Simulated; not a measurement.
A distorted cell of SiS$_{2}$ (space group I-42d):

```yaml
crystal:
  lattice:
    - [-2.75119, 2.75119, 4.30181]
    - [2.75119, -2.75119, 4.30181]
    - [2.75119, 2.75119, -4.30181]
  atoms:
    - { symbol: Si, position: [0.75000, 0.25000, 0.50000] }
    - { symbol: Si, position: [0.00000, 0.00000, 0.00000] }
    - { symbol: S, position: [0.11958, 0.06684, 0.43642] }
    - { symbol: S, position: [0.87500, 0.35019, 0.97519] }
    - { symbol: S, position: [0.64981, 0.62500, 0.52481] }
    - { symbol: S, position: [0.37500, 0.89981, 0.02481] }
```

Method: PBEsol (plane waves to 420 eV, PAW, scalar-relativistic). k mesh 7×7×7 (Γ-centred), Fermi-Dirac smearing 0.05 eV. E stands for the smeared free energy. Compression counts positive. SiS2 was relaxed with its symmetry unable to fall. This is one of several known forms of SiS2; the measured ambient cells at hand have space group No. 72.

### Question
What forces act on the atoms (eV/Å, Cartesian)?

### Answer
```csv
atom,Fx,Fy,Fz
Si1,-0.872,0.736,0.389
Si2,-0.727,-0.668,0.698
S3,2.598,-0.266,-1.497
S4,-0.112,0.112,0.006
S5,-0.465,-0.020,0.025
S6,-0.421,0.105,0.379
```

### Question
Give the stress tensor in GPa and the pressure.

### Answer
```
  -0.11     3.86    -0.31
   3.86    -0.52    -1.87
  -0.31    -1.87     0.70
```
The pressure, a third of the trace, is 0.02 GPa.

### Question
In it atom 3 sits (-0.320, 0.107, 0.000) Å away from its relaxed site. What is its energy relative to the relaxed cell?

### Answer
486 meV/cell.

(A displaced cell: forces are minus the slopes of the energy, force constants its curvatures, and phonons follow from these.)
